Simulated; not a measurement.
**CsCl-type YbC**

The computed numbers are results of r²SCAN, scalar-relativistic (collinear spin) in a plane-wave PAW code at 500 eV, Γ-centred 12×12×12 mesh, 0.05 eV Gaussian smearing. The datasets are the program's generated set soft_2.

```
Yb C
1.0
     3.02236    0.00000    0.00000
     0.00000    3.02236    0.00000
     0.00000    0.00000    3.02236
Yb C
1 1
Cartesian
  0.0000 0.0000 0.0000
  1.5112 1.5112 1.5112
```

The structure was built from a prototype; whether the compound forms in it isn't claimed.

Magnetic state: ferromagnetic, site spin moments Yb 0.32; C -0.13 μB.

The run above is the reference. The same cell was run again with other input settings; several of them aren't fit for production, so the rows show the settings' effect and aren't properties of the material.

```tsv
keys changed	outcome	ΔE (meV/atom)	P (GPa)	gap on the mesh (eV)	cell moment (μB)	largest force component (eV/Å)	SCF iterations	rough core-seconds	new warnings
none (reference)	converged	0.0	0.0	metal	0.18	0.000	–	–	–
crystal.symmetry: {"detect": false}; hamiltonian.xc: "r2scan" → "pbesol"; scf.convergence.dr2_threshold: 1e-08	converged	–	-3.8	metal	0.00	0.000	13	220	given moment on shells; seeded moment not kept; stress scf threshold loose
```

ΔE is the energy with the smearing extrapolated to zero. It is left out where the change alters the Hamiltonian or the spin treatment. The varied runs start from atomic densities (corrected by the program's trained start where that serves), with the default search for lower states unless a row changes it, while the reference went on from a saved state, so a magnet may end in another state whatever the setting.

Question: What happens with these changes: hamiltonian.hubbard: {"sites": [{"species": "Yb", "l": "f", "u_eff": 4.0}], "double_counting": "amf"}; basis.ecutwfc: 500 → "200 eV"?

Answer: outcome converged, P (GPa) 20.2, gap on the mesh (eV) metal, cell moment (μB) 0.00, largest force component (eV/Å) 0.000, SCF iterations 17, rough core-seconds 11, new warnings cutoff below recommended; filled band counts differ across k points; seeded moment not kept.

Question: What happens with these changes: scf.n_extra_bands: 2; accuracy: "medium"; hamiltonian.hubbard: {"sites": [{"species": "Yb", "l": "f", "u_eff": 1.0}], "double_counting": "fll"}?

Answer: outcome converged, P (GPa) 0.8, gap on the mesh (eV) metal, cell moment (μB) 0.17, largest force component (eV/Å) 0.000, SCF iterations 25, rough core-seconds 40, new warnings filled band counts differ across k points; moment headroom below auto.

2 further runs (cut off, refused for memory, with changed atoms or starts, or in doubt) are left out.

Of the reference: Without a U the 4f levels of Yb lie too near the Fermi level, so their share of the states there, and what hangs on it, is overstated. These numbers lack spin–orbit coupling. The run wasn't fully tested for a lower electronic state. Site moments are of spin, integrated over atomic spheres.

Hardware used for the timed run behind this: 2 threads of Arm Neoverse V1. The host was shared, and the program was a development build.
